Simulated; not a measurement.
Birefringent crystals for wave plates and polarisers

A wave plate or polarising prism needs a large difference between the ordinary and extraordinary index, and a gap wide enough to pass the light.

The reference row is AlN. Wavelength 1550 nm, with the indices taken from ε∞; only gaps 0.6 eV or more above the photon energy were drawn.

Where the numbers come from: ε∞ across c, ε∞ along c: r²SCAN, linear response; gap: HSE06, on its own or a semilocal cell. Cells of the HSE06 gaps: the r²SCAN cell for 6H-AlN, α-quartz SiO2; its own cell for AlN, ZnS.

Definitions used: n_o = √(ε∞ across c); n_e = √(ε∞ along c); Δn = n_e − n_o; zero-order plate = λ/(4|Δn|).

| crystal | ε∞ across c | ε∞ along c | E_g (eV) | n_o | n_e | Δn | quarter-wave plate (μm) |
|---|---|---|---|---|---|---|---|
| 6H-AlN | 4.221 | 4.296 | 5.07 | 2.0545 | 2.0727 | 0.0182 | 21 |
| AlN (wurtzite), reference | 4.137 | 4.329 | 5.62 | 2.0340 | 2.0806 | 0.0466 | 8.3 |
| α-quartz SiO2 | 2.374 | 2.402 | 7.78 | 1.5408 | 1.5498 | 0.0090 | 43 |
| ZnS (wurtzite) | 5.344 | 5.465 | 3.35 | 2.3117 | 2.3377 | 0.0260 | 15 |

Started from generated or typed cells, with no claim that the phase is known: 6H-AlN. Runs started from generated or typed cells of the structure named: AlN; ZnS. Over 15 meV/atom above the lowest phase of their formula at hand: 6H-AlN (17 meV/atom, r²SCAN). Spin–orbit coupling is left out unless named.

Arithmetic for ZnS:

n_o = √5.344 = 2.3117; n_e = √5.465 = 2.3377; Δn = 2.3377 − 2.3117 = 0.0260; plate thickness: 1550 nm/(4 × |0.0260|) = 15 μm.

By plate thickness (thinnest first): AlN (8.3 ± 1.5), ZnS (15 ± 4.9) ≈ 6H-AlN (21 ± 8.7) ≈ α-quartz SiO2 (43 ± 26). The ± follows from allowances picked for this note (ε∞ across c 0.5 %, ε∞ along c 0.5 %, 8 % for the model), carried to first order and added in quadrature; ≈ joins neighbours closer than their two ± added in quadrature. 0 of the 3 others clearly beat the reference on this figure.

Wanted are low plate thickness and high gap; no other row betters these on both counts: AlN (8.3, 5.62); α-quartz SiO2 (43, 7.78). The reference is on the front.

Positive uniaxial (n_e over n_o): 6H-AlN, AlN, α-quartz SiO2, ZnS. Negative: none.

ε∞ is the long-wavelength electronic value; dispersion raises indices towards the gap. A plate needs the c axis in its plane, while layered crystals cleave across c. Where several phases of a formula are at hand, those over 0.1 eV/atom above the lowest were not drawn (by r²SCAN where it compared them, else by the largest value; a layered or molecular lowest phase counts only with a dispersion term); other phases could lie lower still. Crystals of Pb, Bi, Tl or Hg, those whose gap spin–orbit coupling moves by over 0.3 eV, and those of Te, I or Sb with no such test at hand were not drawn. The rows are a sample and no shortlist: familiar crystals first, some related and some not, whatever their agreement with measurement; tables with many equal figures were not kept. Limits of the draw: |Δn| over 0.006; no unfamiliar magnets, and cubic perovskites only if shown or known to be stable. As a rule kept out of such tables: 4f compounds, open-shell compounds run without a Hubbard term, cells found unstable in the tests at hand, cells close to a higher symmetry, and runs set to a pressure or over 12 % in volume from the crystal's fullest run.
